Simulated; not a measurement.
The relaxed structure here is a generated cell of ZnRh: the first start was made by placing the elements on the sites of a structure type, and the end was not matched to a known phase here, so it may be hypothetical.

One stationary structure of ZnRh. Space group P6₃/mmc (No. 194). Method: PBEsol (plane waves to 420 eV, PAW, scalar-relativistic).

```cif
data_Rh6Zn6
_chemical_formula_sum 'Zn6 Rh6'
_space_group_name_H-M_alt 'P 1'
_space_group_IT_number 1
_cell_length_a 4.21156
_cell_length_b 4.21156
_cell_length_c 10.56099
_cell_angle_alpha 90.000
_cell_angle_beta 90.000
_cell_angle_gamma 120.000
loop_
_space_group_symop_operation_xyz
  'x, y, z'
loop_
_atom_site_label
_atom_site_type_symbol
_atom_site_fract_x
_atom_site_fract_y
_atom_site_fract_z
_atom_site_occupancy
Zn1 Zn 0.33333 0.66667 0.75000 1
Zn2 Zn 0.66667 0.33333 0.25000 1
Zn3 Zn 0.33333 0.66667 0.00658 1
Zn4 Zn 0.66667 0.33333 0.50658 1
Zn5 Zn 0.66667 0.33333 0.99342 1
Zn6 Zn 0.33333 0.66667 0.49342 1
Rh1 Rh 0.33333 0.66667 0.25000 1
Rh2 Rh 0.66667 0.33333 0.75000 1
Rh3 Rh 0.00000 0.00000 0.12475 1
Rh4 Rh 0.00000 0.00000 0.62475 1
Rh5 Rh 0.00000 0.00000 0.87525 1
Rh6 Rh 0.00000 0.00000 0.37525 1
```

```yaml
volume_per_atom: 13.52 Å³
band_gap: zero (metallic)
Density of states at the Fermi level: about 1.0 states/eV/atom (0.05 eV Fermi–Dirac broadening, 10×10×4 k-mesh)
shortest_distances: Rh–Zn 2.43 Å; Zn–Zn 2.44 Å; Rh–Rh 2.63 Å
k-mesh: 10×10×4
```

Band energies at high-symmetry points (eV from the Fermi level; labels of this space group; no spin-orbit coupling), from −5 eV up to 5.0 eV:

```json
[
 {"point": "Γ", "energies": "-4.57 -4.18 -4.17 -4.17 -4.09 -4.09 -3.60 -3.56 -3.56 -3.45 -2.99 -2.99 -2.88 -2.88 -2.22 -2.15 -2.15 -1.82 -1.82 -1.14 -1.14 -1.09 -0.78 -0.78 -0.19 -0.19 -0.08 0.01 0.01 0.17 0.17 2.51 3.85 4.22 4.94 4.94 4.98"},
 {"point": "M", "energies": "-4.06 -3.94 -3.76 -3.25 -2.95 -2.90 -2.89 -2.81 -2.69 -2.64 -2.58 -2.52 -2.36 -2.36 -1.94 -1.91 -1.73 -1.28 -0.96 -0.94 -0.84 -0.74 -0.74 -0.63 -0.59 -0.52 -0.44 0.01 0.04 0.07 0.42 0.65 0.66 3.32 3.44 3.83 4.57 4.75 4.87"},
 {"point": "K", "energies": "-4.93 -4.93 -4.76 -4.07 -4.07 -3.65 -3.00 -3.00 -2.92 -2.83 -2.83 -2.74 -2.45 -2.40 -2.09 -2.09 -1.92 -1.92 -1.88 -1.88 -1.56 -1.54 -0.99 -0.99 -0.82 -0.38 -0.38 -0.32 -0.32 -0.01 0.58 0.58 0.61 0.61 0.65 0.99 2.73 2.73 4.15 4.15"},
 {"point": "A", "energies": "-4.14 -4.14 -4.14 -4.14 -3.83 -3.83 -3.38 -3.38 -3.38 -3.38 -2.87 -2.87 -2.45 -2.45 -2.45 -2.45 -1.48 -1.48 -1.48 -1.48 -0.48 -0.48 -0.48 -0.48 -0.31 -0.31 0.11 0.11 0.11 0.11 3.11 3.11 4.22 4.22 4.97 4.97 4.97 4.97"},
 {"point": "L", "energies": "-4.99 -4.99 -3.72 -3.72 -3.53 -3.53 -3.47 -3.47 -2.67 -2.67 -2.59 -2.59 -2.54 -2.54 -2.25 -2.25 -1.93 -1.93 -1.66 -1.66 -1.02 -1.02 -0.86 -0.86 -0.66 -0.66 -0.51 -0.51 -0.14 -0.14 0.10 0.10 0.49 0.49 1.42 1.42 4.65 4.65"},
 {"point": "H", "energies": "-4.52 -4.52 -4.30 -4.30 -4.06 -4.06 -3.12 -3.12 -3.10 -3.10 -2.79 -2.79 -2.43 -2.43 -2.01 -2.01 -1.82 -1.82 -1.75 -1.75 -1.57 -1.57 -0.99 -0.99 -0.37 -0.37 -0.27 -0.27 -0.18 -0.18 0.25 0.25 0.49 0.49 1.20 1.20 1.98 1.98"}
]
```

The calculation was run without spin polarisation, so it does not test for magnetism.

The run could not lose the symmetry of its start: the end is stationary, and may be a saddle point rather than a minimum.
